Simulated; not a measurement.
YHg₂: pressure against volume

YHg₂, P6/mmm, a = 4.842 Å, c = 3.397 Å. The structure is a COD entry; whether it is the stable form wasn't checked. The program: PBEsol, PAW, 420 eV, Γ-centred 12×12×12 mesh on 3 atoms, Gaussian smearing 0.10 eV; no spin polarisation. Shape and atoms are relaxed at each volume; pressure is positive in compression.

| V (Å³/atom) | P (GPa) |
| --- | --- |
| 20.229 | ? |
| 20.919 | 8.38 |
| 21.609 | 5.04 |
| 22.298 | 2.24 |
| 22.988 | 0.01 |
| 23.678 | -1.87 |
| 24.367 | -3.53 |
| 25.287 | -5.37 |

Task: Take V0 = 22.988 Å³/atom, count pressures from its P0 = 0.01 GPa, fit the third-order Birch–Murnaghan form to the other rows, and predict the missing pressure.

Result: With the Eulerian strain f = ½[(V0/V)^(2/3) − 1] and y = (P − P0)/[3f(1 + 2f)^(5/2)], the form is the line y = B0 + 1.5 B0 (B0′ − 4) f. Rows (f, y): 0.03245, 73.5; 0.02105, 71.8; 0.01026, 68.9; -0.00976, 67.5; -0.01905, 68.3; -0.03078, 68.3. Means f = 0.0006950, y = 69.717; Σ(Δf)² = 0.003004, ΣΔfΔy = 0.2505; the slope is their ratio. y = 69.66 + 83.38 f GPa, so B0 = 69.7 GPa and B0′ = 4 + 2 × (83.38)/(3 × 69.66) = 4.80. At V = 20.229, f = 0.04449, y = 73.37 and P = 12.13 GPa. The run gave 12.26 GPa, so the fit is 0.13 GPa too low, within twice the rms miss on the fitted rows (0.07 GPa).

Spin–orbit coupling is left out, which can shift energies with elements as heavy as these.

Wall times with 3 atoms in the input, where recorded: PBEsol cell relaxation, 13 s on 2 threads of AMD EPYC 9R45 (Zen 5); PBEsol fixed-volume relaxation (7 runs), 50 to 72 s each on one thread of Arm Neoverse V1. The times give a sense of scale, and aren't a controlled comparison. The hosts were shared, so the times are rough. The program was a development build.
